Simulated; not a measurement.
Problem. Each is relaxed and computed with DFT-PBEsol with PAW potentials. Which is the only metal?
(A) BRu, CsCl type
(B) MgO, CsCl type
(C) B4C, R-3m (B on 18h, B on 18h, C on 6c, C on 3b)
(D) B2O3, P3_121 (B on 6c, O on 6c, O on 3a)

Solution. A, BRu, CsCl type. BRu: metal; B4C: gap 1.46 eV (indirect); B2O3: gap 6.37 eV (indirect); MgO: gap 2.47 eV (indirect). Constructed cells (a structure type filled with these elements, in neither database checked): BRu, CsCl type. Not the usual ambient phase: MgO, CsCl type. Standing as an ambient phase not checked: B4C, R-3m (B on 18h, B on 18h, C on 6c, C on 3b); B2O3, P3_121 (B on 6c, O on 6c, O on 3a). Unstable at this level: MgO, CsCl type. All cells were relaxed under the symmetry of their starts (and spin orders); stability against distortions was not tested throughout. Rows with no word on spin ran without spin polarisation. Spin–orbit coupling is left out wherever it is not named.

Potentials: the earlier of the program's two PAW sets. The files were generated under PBE; for other functionals the program regenerates the frozen cores, and for LDA and PBEsol the local potential too.
